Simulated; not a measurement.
The relaxed structure here is a generated cell of InSe: the first start was made by placing the elements on the sites of a structure type, and the end was not matched to a known phase here, so it may be hypothetical. Known forms of InSe include space group No. 194.

A relaxed structure of InSe. Space group P4₂/mnm (No. 136), AFLOW prototype AB_tP8_136_g_f (as in BeO). Method: PBEsol (plane waves to 420 eV, PAW, scalar-relativistic).

```xyz
8
Lattice="8.1336 0.0000 0.0000 0.0000 8.1336 0.0000 0.0000 0.0000 4.0415" Properties=species:S:1:pos:R:3 pbc="T T T"
Se     6.2124     1.9212     2.0207
Se     2.1456     2.1456     0.0000
Se     5.9880     5.9880     0.0000
Se     1.9212     6.2124     2.0207
In     7.1453     7.1453     2.0207
In     3.0785     5.0551     0.0000
In     5.0551     3.0785     0.0000
In     0.9883     0.9883     2.0207
```

```yaml
volume_per_atom: 33.42 Å³
band_gap: no gap (metallic)
Density of states at the Fermi level: about 0.047 states/eV/atom (0.05 eV Fermi–Dirac broadening, 6×6×12 k-mesh)
shortest_distances: In–Se 2.60 Å; In–In 2.80 Å
k-mesh: 6×6×12
```

Band energies at high-symmetry points (eV from the Fermi level; labels of this space group; no spin-orbit coupling), from −5 eV up to 4.0 eV:

```
point                                                                                                         energies
-----  ---------------------------------------------------------------------------------------------------------------
Γ                     -4.72 -3.69 -2.72 -2.67 -2.09 -2.09 -1.82 -1.82 -1.80 -1.37 -0.37 -0.37 0.75 1.92 2.01 2.19 3.11
X      -4.19 -4.19 -3.33 -3.33 -2.41 -2.41 -1.95 -1.95 -1.94 -1.94 -1.64 -1.64 1.33 1.33 1.84 1.84 3.43 3.43 4.04 4.04
M                -4.81 -4.81 -2.90 -2.90 -2.65 -2.65 -2.28 -2.28 -2.10 -2.10 -0.72 -0.72 0.82 0.82 2.28 2.28 3.84 3.84
Z                  -4.40 -4.40 -3.62 -3.62 -2.27 -2.27 -2.04 -2.04 -1.14 -1.14 1.33 1.33 1.92 1.92 2.93 2.93 3.55 3.55
R                  -3.94 -3.94 -3.86 -3.86 -2.14 -2.14 -1.92 -1.92 -1.22 -1.22 0.39 0.39 2.11 2.11 3.09 3.09 3.62 3.62
A                  -3.68 -3.68 -3.56 -3.56 -2.10 -2.10 -2.05 -2.05 -1.81 -1.81 0.72 0.72 1.99 1.99 2.69 2.69 2.87 2.87
```

No spin polarisation in the result.

The run could not lower the symmetry of its start; a shaken copy of this end point relaxes with PBEsol to P4₂/m (No. 84), 0.08 eV/atom lower.
